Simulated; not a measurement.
Relaxed-ion elastic tensor of GeTe (rock salt, Fm-3m) in GPa (Voigt order), PBE (plane waves, PAW); density 6.11 g/cm³, 27.21 Å³ per atom.

```json
[
 {"": "1", "1": "146", "2": "0.5", "3": "0.5", "4": "0.0", "5": "0.0", "6": "0.0"},
 {"": "2", "1": "0.5", "2": "146", "3": "0.5", "4": "0.0", "5": "0.0", "6": "0.0"},
 {"": "3", "1": "0.5", "2": "0.5", "3": "146", "4": "0.0", "5": "0.0", "6": "0.0"},
 {"": "4", "1": "0.0", "2": "0.0", "3": "0.0", "4": "27.0", "5": "0.0", "6": "0.0"},
 {"": "5", "1": "0.0", "2": "0.0", "3": "0.0", "4": "0.0", "5": "27.0", "6": "0.0"},
 {"": "6", "1": "0.0", "2": "0.0", "3": "0.0", "4": "0.0", "5": "0.0", "6": "27.0"}
]
```

Is the crystal mechanically stable?

Yes: the smallest eigenvalue of C is 27.0 GPa.

Work out the Voigt, Reuss and Hill averages.

K_V = 49.1, K_R = 49.1, K_H = 49.1; G_V = 45.3, G_R = 36.0, G_H = 40.7 GPa.

Give Young's modulus, Poisson's ratio, Pugh's ratio and the universal anisotropy index.

E = 9KG/(3K + G) = 95.6 GPa; ν = 0.18; K/G = 1.21 (brittle by the Pugh limit of 1.75); A_U = 5G_V/G_R + K_V/K_R − 6 = 1.29.

Estimate the sound speeds and the Debye temperature.

v_l = √((K + 4G/3)/ρ) = 4110 m/s, v_t = √(G/ρ) = 2580 m/s, mean 2840 m/s; Θ = (h/k)(3n/4πV)^(1/3) v_m = 281 K.

Give the Zener ratio and Young's modulus along [100], [110] and [111].

A = 2C44/(C11 − C12) = 0.37; 1/E = S11 − 2(S11 − S12 − S44/2)Γ with Γ = 0, 1/4, 1/3 gives 146, 78.8, 68.3 GPa.

This is a known high-temperature phase of the composition, computed here at zero pressure and temperature. The cell was relaxed with PBE under the symmetry of its start. At this level the phase is dynamically unstable (imaginary phonons). Spin–orbit coupling is left out wherever it is not named.

Potentials: the later of the program's two PAW sets.
